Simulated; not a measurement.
According to the unnamed program at the PBEsol level (PAW), AlSiCN in the trigonal phase (R3m; Al on 3a, N on 3a, Si on 3a, C on 3a) relaxes to a = 3.115 Å, c = 15.224 Å. Al has 4 nearest neighbours from 1.90 Å (tetrahedral); N has 4 nearest neighbours from 1.93 Å (tetrahedral); C has 4 nearest neighbours from 1.74 Å (tetrahedral). Its formation energy from the elements is -396 meV/atom, with no fitted shifts.

Electronic character: metallic (no gap).

An equation-of-state fit gives a bulk modulus of 185 GPa. The highest mode at Γ lies at 952 cm^-1.

The start of the workflow was typed in or built on a structure type; neither database checked (COD, Materials Project) lists it. Its standing as an ambient phase is unchecked. The cell was relaxed with PBEsol under the symmetry of its start; whether a distortion lowers the energy is not shown. A small band overlap can be real or an error of a semilocal functional. As this level gives no gap, phonon frequencies hold no LO–TO term and depend on the k-mesh and smearing (Fermi–Dirac, 0.1 eV here). The references are the lowest solids computed at this level, not always the standard phases (solids in place of the gases).

Potentials: the later of the program's two PAW sets.
